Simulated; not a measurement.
The relaxed structure here is a generated cell of PtSe2: the first start was made by a random draw of sites in a space group, and the end was not matched to a known phase here, so it may be hypothetical. Known forms of PtSe2 include space group No. 164.

One stationary structure of PtSe2. Space group R3 (No. 146). Calculation: PBE (plane waves to 420 eV, PAW, scalar-relativistic).

```cif
data_Pt2Se4
_chemical_formula_sum 'Pt2 Se4'
_space_group_name_H-M_alt 'P 1'
_space_group_IT_number 1
_cell_length_a 7.47025
_cell_length_b 7.47025
_cell_length_c 7.47025
_cell_angle_alpha 41.252
_cell_angle_beta 41.252
_cell_angle_gamma 41.252
loop_
_space_group_symop_operation_xyz
  'x, y, z'
loop_
_atom_site_label
_atom_site_type_symbol
_atom_site_fract_x
_atom_site_fract_y
_atom_site_fract_z
_atom_site_occupancy
Pt1 Pt 0.50438 0.50438 0.50438 1
Pt2 Pt 0.33109 0.33109 0.33109 1
Se1 Se 0.21701 0.21701 0.21701 1
Se2 Se 0.05927 0.72880 0.46738 1
Se3 Se 0.46738 0.05927 0.72880 1
Se4 Se 0.72880 0.46738 0.05927 1
```

```json
{
  "volume_per_atom": "27.28 Å³",
  "band_gap": "no gap (metallic)",
  "Density of states at the Fermi level": "about 0.76 states/eV/atom (0.05 eV Fermi–Dirac broadening, 11×11×11 k-mesh)",
  "shortest_distances": "Pt–Se 2.34 Å; Se–Se 2.70 Å; Pt–Pt 3.55 Å",
  "k-mesh": "11×11×11"
}
```

Band energies at high-symmetry points (eV from the Fermi level; labels of this space group; no spin-orbit coupling), from −5 eV up to 5.0 eV:

```csv
point,energies
Γ,-4.37 -4.37 -4.15 -2.95 -2.95 -2.53 -2.25 -2.25 -1.78 -1.35 -1.35 -1.00 -1.00 -0.84 1.19 1.19 1.68 3.01 3.01 3.95
T,-4.31 -4.31 -4.02 -3.22 -3.17 -3.17 -2.22 -2.22 -1.76 -1.76 -1.75 -1.02 0.31 0.31 0.46 0.46 1.50 3.01 3.01 4.63
H2,-4.88 -4.63 -4.41 -3.66 -3.22 -3.00 -2.76 -2.38 -2.29 -2.02 -1.78 -1.18 -0.97 -0.77 0.00 0.37 0.67 1.60 1.84 3.02
H0,-4.88 -4.63 -4.41 -3.66 -3.22 -3.00 -2.76 -2.38 -2.29 -2.02 -1.78 -1.18 -0.97 -0.77 0.00 0.37 0.67 1.60 1.84 3.02
L,-4.97 -4.61 -4.30 -4.00 -3.51 -3.30 -3.04 -2.86 -2.45 -2.22 -1.90 -1.50 -1.24 -1.04 -0.83 -0.52 -0.06 1.34 1.44 1.63 2.95 4.48 4.93
S0,-4.98 -4.88 -4.69 -4.44 -3.67 -3.17 -3.00 -2.77 -2.36 -2.30 -2.03 -1.81 -1.21 -1.04 -0.56 -0.26 0.50 0.78 1.58 1.85 3.02 4.93
S2,-4.98 -4.88 -4.69 -4.44 -3.67 -3.17 -3.00 -2.77 -2.36 -2.30 -2.03 -1.81 -1.21 -1.04 -0.56 -0.26 0.50 0.78 1.58 1.85 3.02 4.93
F,-4.83 -4.64 -4.43 -4.15 -3.90 -3.32 -2.91 -2.75 -2.42 -2.21 -2.06 -1.60 -1.14 -0.94 -0.32 -0.25 -0.01 0.32 1.43 1.78 2.81 4.76
```

The calculation was run without spin polarisation, so magnetic order was not tested.

The run could not lose the symmetry of its start, so the end can be a saddle point.
